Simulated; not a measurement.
LaAg: stiffness from a series of strains

```xyz
2
Lattice="3.7600 0.0000 0.0000 0.0000 3.7600 0.0000 0.0000 0.0000 3.7600" Properties=species:S:1:pos:R:3 pbc="T T T"
La    1.8800    1.8800    1.8800
Ag    0.0000    0.0000    0.0000
```

Atoms are numbered in the order listed.

The cell is COD entry 9008798, as deposited and not checked against the literature; nothing was relaxed.

Spin–orbit coupling is left out, though it moves levels of the heavy atoms by tenths of an eV or more.

Theory: DFT, PBEsol, all-electron LAPW, scalar-relativistic.

Numerical set-up: a Γ-centred 9×9×9 k mesh, Fermi–Dirac smearing of 0.08 eV, basis error target 0.25 meV/atom, no spin polarisation.

The strain is applied along the Cartesian axes of the cell as listed (the other components stay zero). Fractional coordinates are held (clamped ions).

σ is the change of stress from the unstrained cell, whose pressure is -0.28 GPa (positive in compression); in σ tension is positive, so slopes are stress–strain coefficients at that pressure. In a metal the k mesh adds noise.

Only quantities that a quadratic follows smoothly over the whole series are listed; rougher ones are left out.

```tsv
εzz	σzz (GPa)	σxx (GPa)
-0.0200	-1.42	-1.08
-0.0100	-0.71	-0.52
0.0000	0.00	0.00
0.0200	1.41	0.96
```

Q: Fit the series and read off the stiffness at zero strain.

A: Least-squares fits y = p0 + p1 x + p2 x² to the rows give σzz (GPa): p1 = 70.8, p2 = -11; σxx (GPa): p1 = 51, p2 = -150. So C11 = 71 GPa and C12 = 51 GPa, which gives B = (C11 + 2 C12)/3 = 58 GPa.

Q: One run, at εzz = 0.0100, is withheld. Predict its row.

A: The fits give 0.71, 0.50; the run gave 0.71, 0.49.

Timing: 5 timed runs behind this (inputs of 2 atoms) took 17 to 18 s of wall time each (median 17 s), on one thread of Intel Xeon 6975P-C (Granite Rapids). Launch command: `dft run input.yaml --threads 1 --pin off --max-ram 3072MiB --backend cpu --events-out ev --progress --plain --runs-dir out`. The hosts were shared, and the program was a development build.
